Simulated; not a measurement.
The cell whose phonons are given is a generated cell of Bi2Se3: the first start was made by placing the elements on the sites of a structure type, and the end was not matched to a known phase here, so it may be hypothetical. Known forms of Bi2Se3 include space group No. 166.

Phonons of a relaxed structure of Bi₂Se₃ by density-functional perturbation theory (low response-accuracy setting, no LO–TO term) at Γ and zone-boundary points with q components 0 or ½ of the primitive reciprocal vectors. Computed with PBEsol (plane waves to 420 eV, PAW, scalar-relativistic). Γ-centred k-mesh 10×10×4, Fermi–Dirac smearing 0.05 eV. The values are rounded to 5 cm⁻¹; in metals and narrow-gap cells they move by 10 % and more with mesh and smearing.

```
Bi2Se3
1.0
    4.11986     0.00000     0.00000
   -2.05993     3.56790     0.00000
    0.00000     0.00000     9.90653
Bi Se
2 3
Direct
  0.33333   0.66667   0.19363
  0.66667   0.33333   0.80637
  0.00000   0.00000   0.00000
  0.33333   0.66667   0.64833
  0.66667   0.33333   0.35167
```

Space group P-3m1 (No. 164).

Question: Are there soft modes? Where, and how strong?

Answer: No instability shows at these points (nothing beyond 15i cm⁻¹, the threshold used here). Other wavevectors were not sampled, so this does not prove stability.

Question: Give the phonon wavenumbers.

Answer: 
```csv
q,wavenumbers (cm⁻¹; i marks imaginary)
Γ,"0 (×3), 40 (×2), 70, 90 (×2), 130 (×2), 135 (×2), 150, 170, 180"
"M (½, 0, 0)","40, 45, 55 (×2), 70, 85, 95 (×2), 120, 130 (×3), 145, 155, 160"
"A (0, 0, ½)","10 (×2), 20, 40 (×2), 65, 85 (×2), 130 (×2), 135 (×2), 155, 175, 180"
"L (½, 0, ½)","40, 45, 55 (×2), 70, 85, 90, 95, 120, 125, 130 (×2), 140, 155, 165"
```

No spin polarisation in the result.
